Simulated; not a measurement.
## AuIr as a free-standing sheet: computed properties

AuIr:
```xyz
2
Lattice="2.5268 0.0000 0.0000 0.0000 4.6852 0.0000 0.0000 0.0000 26.0000" Properties=species:S:1:pos:R:3 pbc="T T F"
Au     0.0000     0.0000    13.0000
Ir     1.2634     2.3426    13.0000
```
The layer is periodic in x and y and isolated along z.

Method: DFT-r²SCAN+D4 with PAW potentials. Lattice and atoms are relaxed at this level; other levels are named.

Structure:

| Quantity | Result |
|---|---|
| In-plane lattice | a = 2.527 Å, b = 4.685 Å |
| Distance between the outermost nuclei | 0.00 Å |

Electronic structure:

| Quantity | Result |
|---|---|
| Electronic character | metallic |
| Work function | 6.12 eV |

Space group Pmmm. The layer was typed in or built on a layer type; whether it exists free-standing was not checked. It is flat by the symmetry kept. The r²SCAN+D4 relaxation kept the symmetry of its start; whether a distortion lowers the energy is not shown. The run is not spin-polarised. The pairwise dispersion correction was not fitted to metals. Spin–orbit coupling is left out wherever it is not named.

Potentials: the later of the program's two PAW sets.
